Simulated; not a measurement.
NaCoO₂ in space group R-3m (No. 166; Na on 3a, Co on 3b, O on 6c) at seven volumes, the unnamed program at the PBEsol level (PAW), shape and atoms relaxed at each. One row is withheld.

```
V (Å³/atom)  P (GPa)  gap on the k-mesh (eV)
-----------  -------  ----------------------
8.427          17.43                    1.02
8.704              ?                       ?
8.982           4.88                    0.91
9.260           0.01                    0.85
9.538          -4.09                    0.80
9.816          -7.56                    0.76
10.093        -10.48                    0.71
```

### Question
Fit the shown pressures and predict the withheld one.

### Answer
Third-order Birch–Murnaghan: P = (3/2)B₀(x^(7/2) − x^(5/2))[1 + (3/4)(B′ − 4)(x − 1)] with x = (V₀/V)^(2/3). Least squares on the six rows gives V₀ = 9.261 Å³/atom, B₀ = 148.5 GPa, B′ = 4.61. At V = 8.704, x = 1.0422 and P = 10.63 GPa. The run itself gave 10.61 GPa.

### Question
Do the same for the gap.

### Answer
A parabola in y = ln(V/V₀) gives E_g = 0.85 + (-1.7)y + (1)y² eV; at y = -0.0620 that is 0.96 eV. The run gave 0.96 eV.

The first step of the workflow began from a Materials Project structure, measured or hypothetical; the Crystallography Open Database copy checked does not list it. Whether it is the stable phase at ambient conditions was not checked. The cell was relaxed with PBEsol under the symmetry of its start; its stability against distortions is not shown here. The run is not spin-polarised. No Hubbard U is applied.

Potentials: the later of the program's two PAW sets.
